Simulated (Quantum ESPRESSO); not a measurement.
Field gradients of LaAlH6 from the PAW reconstruction of the field gradient on a scalar-relativistic PBE ground state (a modified build of Quantum ESPRESSO, JTH datasets), 30 Ha, k-mesh 5×5×5 through Γ:

```yaml
crystal:
  lattice:
    - [3.27429, 1.89041, 2.07616]
    - [-3.27429, 1.89041, 2.07616]
    - [0.00000, -3.78082, 2.07616]
  atoms:
    - { symbol: La, position: [0.50000, 0.50000, 0.50000] }
    - { symbol: Al, position: [0.00000, 0.00000, 0.00000] }
    - { symbol: H, position: [0.93968, 0.29421, 0.29421] }
    - { symbol: H, position: [0.06032, 0.70579, 0.70579] }
    - { symbol: H, position: [0.29421, 0.93968, 0.29421] }
    - { symbol: H, position: [0.70579, 0.06032, 0.70579] }
    - { symbol: H, position: [0.29421, 0.29421, 0.93968] }
    - { symbol: H, position: [0.70579, 0.70579, 0.06032] }
```
The cell was made here from a computed Materials Project entry: strained by -1 % along the unique axis and by +0.5 % across it, atoms relaxed (PBE without dispersion, pw.x of Quantum ESPRESSO, symmetry kept). The parent is LaAlH6 in R-3m; whether this form has been observed was not checked. Stability against distortions was not tested. The run has no spin polarisation.

Vzz is the sum of three terms, each taken along its main axis: the smooth valence density, the ions (nucleus and frozen core) with the augmentation charges of all other spheres, and the all-electron minus smooth density in the atom's own sphere. The split hangs on the datasets.  Cores are frozen. Against all-electron runs on small test molecules, this scheme's |Vzz| missed by −7 % on Al, −3 to +1 % on H. La had no test against all-electron runs. Spin–orbit coupling is left out, a limit on La.

| site | smooth valence density | ions and other spheres | own sphere | Vzz (a.u.) |
|---|---|---|---|---|
| La (atom 1) | -0.013 | 0.018 | [?] | [?] |
| Al (atom 2) | -0.160 | 0.140 | [?] | [?] |
| H (atoms 3, 4, 5, 6, 7, 8) | -0.095 | 0.161 | [?] | [?] |

Complete the blanks.


- La (atom 1), own sphere: -0.219
- La (atom 1), Vzz (a.u.): -0.214
- Al (atom 2), own sphere: -0.194
- Al (atom 2), Vzz (a.u.): -0.214
- H (atoms 3, 4, 5, 6, 7, 8), own sphere: 0.000
- H (atoms 3, 4, 5, 6, 7, 8), Vzz (a.u.): 0.066
